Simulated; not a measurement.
**How far is this Ti3Si2 from the hull?**

The calculation used DFT PBE, scalar-relativistic, plane waves, PAW. Settings: cutoff 420 eV, Γ-centred meshes spaced at most about 0.3 Å⁻¹, and about 0.25 Å⁻¹ or finer for metals (2π included), Gaussian smearing. No spin polarisation.

Energies over the elements count from the elements' standard structures at the same level, with no fitted energy shifts.

These are static total energies at zero pressure.

The competitors are the elements and 6 reference phases of this chemical system (from databases or known types: Ti3Si, Ti5Si, Ti5Si3, Ti5Si4, TiSi, TiSi2), relaxed at the same level; other known phases may be missing.

The candidate was reached from: Ho3Ru2 type (P6_3/m).

```
Ti Si
1.0
     6.50029    0.00000    0.00000
    -3.25015    5.62942    0.00000
     0.00000    0.00000    4.46758
Ti Si
6 4
Cartesian
  3.8852 3.3724 3.3507
  -0.6351 2.2570 1.1169
  4.2282 0.5785 3.3507
  -0.9780 5.0509 1.1169
  1.6371 1.6785 3.3507
  1.6131 3.9510 1.1169
  0.0000 3.7529 3.3507
  3.2501 1.8765 1.1169
  0.0000 0.0000 0.0000
  0.0000 0.0000 2.2338
```

Question: Is it stable, and against what?

Answer: Not stable. Its formation energy is -0.384 eV/atom. The lowest competing mixture at this composition is this:

```tsv
phase	space group	source	share of atoms	ΔE_f (eV/atom)
Ti5Si4	P4_12_12 (No. 92)	Materials Project	0.3600	-0.795
Ti5Si3	P6_3/mcm (No. 193)	COD	0.6400	-0.775
```

The mixture lies at -0.782 eV/atom, and the candidate lies 0.40 eV/atom above it. The candidate matches no cell in the subsets of the Crystallography Open Database and the Materials Project at hand. A phase this far over the hull is unlikely to be made. It holds Si–Si chains (shortest 2.23 Å).
